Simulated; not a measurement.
With the unnamed program at the LDA level (PAW), GaAs in the wurtzite structure (P6_3mc) relaxes to a = 3.948 Å, c = 6.510 Å. Ga has 4 nearest neighbours from 2.42 Å (tetrahedral); As has 4 nearest neighbours from 2.42 Å (tetrahedral). Against the elements it lies at -0.31 eV/atom, with no fitted shifts.

The Kohn–Sham gap is 0.50 eV (direct). The valence maximum lies at Γ and the conduction minimum at Γ. Electrons at the band edge weigh 0.033 mₑ (isotropic).

The bulk modulus is 73.8 GPa. The relaxed-ion elastic constants in GPa are C11 = 141, C12 = 48.2, C13 = 31.2, C33 = 165, C44 = 36.6. The elastic constants imply a Debye temperature near 340 K. The phonon dispersion is stable (no imaginary branch). Without the LO–TO term the highest mode at Γ lies at 8.09 THz.

The first step of the workflow began from a Materials Project structure, measured or hypothetical; the Crystallography Open Database copy checked does not list it. It is not the phase usual at ambient conditions (space group No. 216). The cell was relaxed with LDA under the symmetry of its start. The references are the lowest solids computed at this level, not always the standard phases. Scalar-relativistic: spin–orbit coupling is off unless named, which matters more the heavier the elements.

Potentials: the earlier of the program's two PAW sets. The files were generated under PBE; for other functionals the program regenerates the frozen cores, and for LDA and PBEsol the local potential too.
